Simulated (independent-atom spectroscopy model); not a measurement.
Model calculation of the specular X-ray reflectivity by Parratt recursion with Névot-Croce roughness and Henke factors; no beam divergence or background; θ is the grazing angle of incidence, not 2θ. Photon energy 10000 eV (λ = 1.2398 Å).

Task: A film of In lies on SiO₂ (density 2.2 g/cm³, roughness 0.4 nm). What thickness, density and surface roughness give this curve?

(θ (°), log₁₀ R): (0.100, -0.03), (0.150, -0.05), (0.200, -0.20), (0.250, -0.40), (0.300, -0.64), (0.350, -0.94), (0.400, -1.32), (0.450, -1.80), (0.500, -2.46), (0.550, -3.51), (0.600, -3.31), (0.650, -2.91), (0.700, -2.80), (0.750, -2.83), (0.800, -2.98), (0.850, -3.21), (0.900, -3.57), (0.950, -4.13), (1.000, -5.18), (1.050, -4.94), (1.100, -4.39), (1.150, -4.20), (1.200, -4.17), (1.250, -4.24), (1.300, -4.40), (1.350, -4.63), (1.400, -4.94), (1.450, -5.26), (1.500, -5.42), (1.550, -5.37), (1.600, -5.29), (1.650, -5.26), (1.700, -5.30), (1.750, -5.39), (1.800, -5.53), (1.850, -5.69), (1.900, -5.84), (1.950, -5.97), (2.000, -6.04), (2.050, -6.10)

Result: The curve was made with thickness 7.26 nm, density 6.4 g/cm³ and roughness 0.8 nm. In a fit the fringe spacing fixes the thickness, the fringe contrast, and the critical angle where the film's is the higher one, the density, and the decay at high angle the roughness. Three successive clear minima on this grid, from 0.55° to 1.5°, give λ/(2Δsin θ) ≈ 7.5 nm without a refraction correction.
